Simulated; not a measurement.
ZrO2 in space group P4_2/nmc (No. 137; Zr on 2a, O on 4d) at seven volumes, DFT-PBE with PAW potentials, shape and atoms relaxed at each. One row is withheld.

| V (Å³/atom) | P (GPa) | gap on the k-mesh (eV) |
|---|---|---|
| 10.506 | 19.48 | 4.02 |
| 10.852 | 11.65 | 4.07 |
| 11.198 | ? | ? |
| 11.545 | -0.01 | 4.04 |
| 11.891 | -4.18 | 4.02 |
| 12.237 | -7.46 | 4.01 |
| 12.584 | -9.95 | 4.02 |

Fit the shown pressures and predict the withheld one.

P = (3/2)B₀(x^(7/2) − x^(5/2))[1 + (3/4)(B′ − 4)(x − 1)] with x = (V₀/V)^(2/3). Least squares on the six rows gives V₀ = 11.544 Å³/atom, B₀ = 154 GPa, B′ = 6.43. At V = 11.198, x = 1.0205 and P = 5.17 GPa. The run itself gave 5.24 GPa.

Do the same for the gap.

A parabola in y = ln(V/V₀) gives E_g = 4.04 + (-0.2)y + (-2)y² eV; at y = -0.0304 that is 4.04 eV. The run gave 4.07 eV.

This is a known high-temperature phase of the composition, computed here at the pressures in the table and without thermal motion. The PBE relaxation kept the symmetry of its start; its stability against distortions is not shown here. The run is not spin-polarised. Spin–orbit coupling is left out wherever it is not named.

Potentials: the later of the program's two PAW sets.
